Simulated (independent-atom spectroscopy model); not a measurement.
Simulated ion backscattering from a thin film (Rutherford cross sections with L'Ecuyer screening, mean atomic weights, no energy loss or resonances); ideal resolution, and atoms about as light as the ion give no peak. Conditions: 2.3 MeV ⁴He ions, scattering angle 165°.

**Question.** Which composition gives this spectrum?

```
energy (keV)  relative intensity
        1551                32.3
        1864                29.6
        1889               100.0
```

In this model the signal per atom, relative to the largest, is 0.323 for the peak at 1551, 0.889 for the peak at 1864, 1.00 for the peak at 1889.

A. Ca₂AsBr₂
B. Ca₃As₂Br
C. Ca₃As₂Br₃
D. Ca₃AsBr₃

**Answer.** D. Assignments: 1551 Ca, 1864 As, 1889 Br. Intensity over signal per atom gives Ca 32.3/0.323 ≈ 100, As 29.6/0.889 ≈ 33, Br 100.0/1.00 ≈ 100, in the ratio 3 : 1 : 3.
